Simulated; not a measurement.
Li2O2:
```xyz
8
Lattice="3.1228 0.0000 0.0000 -1.5614 2.7044 0.0000 0.0000 0.0000 7.5649" Properties=species:S:1:pos:R:3 pbc="T T T"
Li     0.0000     0.0000     0.0000
Li     0.0000     0.0000     3.7825
Li     0.0000     1.8029     1.8912
Li     1.5614     0.9015     5.6737
O      0.0000     1.8029     4.9121
O      1.5614     0.9015     2.6528
O      1.5614     0.9015     1.1297
O      0.0000     1.8029     6.4352
```

Relaxed with PBEsol.

Problem. Decompose the optical modes at the zone centre into irreducible representations, and say which are infrared and Raman allowed.

Solution. Point group 6/mmm: Γ_opt = A1g + 2A2u + 2B1g + 2B2u + E1g + 2E1u + 2E2g + 2E2u. Infrared: A2u, E1u. Raman: A1g, E1g, E2g.

Problem. Assign frequencies (DFPT, DFT-PBEsol with PAW potentials; without the LO–TO term).

Solution. E2g 130, E2u 187, B1g 259, E1g 269, A2u 269, E1u 312, E2u 341, B1g 480, B2u 505, E1u 511, E2g 511, A2u 519, B2u 790, A1g 824 cm⁻¹.

Subscripts of B labels follow the axes of the standard setting.

Space group P6_3/mmc. The first step of the workflow began from a Materials Project structure, measured or hypothetical; the Crystallography Open Database files this formula in space group No. 194, but the cells were not matched. Its standing as an ambient phase is unchecked. Symmetry was held in the PBEsol relaxation; phonons on a q-mesh show no instability.

Potentials: the later of the program's two PAW sets.
